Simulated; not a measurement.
Relaxed-ion elastic tensor of Mg in space group Fd-3m (No. 227; Mg on 8a, Mg on 16d) in GPa (Voigt order), the unnamed program at the r²SCAN level (PAW); density 1.72 g/cm³, 23.43 Å³ per atom.

```json
[
 {"": "1", "1": "64.7", "2": "24.1", "3": "24.1", "4": "0.0", "5": "0.0", "6": "0.0"},
 {"": "2", "1": "24.1", "2": "64.7", "3": "24.1", "4": "0.0", "5": "0.0", "6": "0.0"},
 {"": "3", "1": "24.1", "2": "24.1", "3": "64.7", "4": "0.0", "5": "0.0", "6": "0.0"},
 {"": "4", "1": "0.0", "2": "0.0", "3": "0.0", "4": "25.6", "5": "0.0", "6": "0.0"},
 {"": "5", "1": "0.0", "2": "0.0", "3": "0.0", "4": "0.0", "5": "25.6", "6": "0.0"},
 {"": "6", "1": "0.0", "2": "0.0", "3": "0.0", "4": "0.0", "5": "0.0", "6": "25.6"}
]
```

### Question
Is the crystal mechanically stable?

### Answer
Yes: the smallest eigenvalue of C is 25.6 GPa.

### Question
Work out the Voigt, Reuss and Hill averages.

### Answer
K_V = 37.6, K_R = 37.6, K_H = 37.6; G_V = 23.5, G_R = 23.2, G_H = 23.4 GPa.

### Question
Give Young's modulus, Poisson's ratio, Pugh's ratio and the universal anisotropy index.

### Answer
E = 9KG/(3K + G) = 58.1 GPa; ν = 0.24; K/G = 1.61 (brittle by the Pugh limit of 1.75); A_U = 5G_V/G_R + K_V/K_R − 6 = 0.06.

### Question
Estimate the sound speeds and the Debye temperature.

### Answer
v_l = √((K + 4G/3)/ρ) = 6320 m/s, v_t = √(G/ρ) = 3680 m/s, mean 4080 m/s; Θ = (h/k)(3n/4πV)^(1/3) v_m = 425 K.

### Question
Give the Zener ratio and Young's modulus along [100], [110] and [111].

### Answer
A = 2C44/(C11 − C12) = 1.26; 1/E = S11 − 2(S11 − S12 − S44/2)Γ with Γ = 0, 1/4, 1/3 gives 51.7, 59.5, 62.7 GPa.

### Question
Solve the Christoffel equation for the three sound speeds along [100], [110], [111].

### Answer
Eigenvalues of C_ijkl n_j n_l equal ρv². In km/s, slowest first: [100] 3.86, 3.86, 6.13; [110] 3.44, 3.86, 6.38; [111] 3.58, 3.58, 6.46.

The start of the workflow was typed in or built on a structure type; neither database checked (COD, Materials Project) lists it. It is not the phase usual at ambient conditions (space group No. 194). The cell was relaxed with r²SCAN under the symmetry of its start; its stability against distortions is not shown here. As this level gives no gap, shear constants depend on the k-mesh and smearing (Fermi–Dirac, 0.1 eV here).

Potentials: the earlier of the program's two PAW sets. The files were generated under PBE; for other functionals the program regenerates the frozen cores, and for LDA and PBEsol the local potential too.
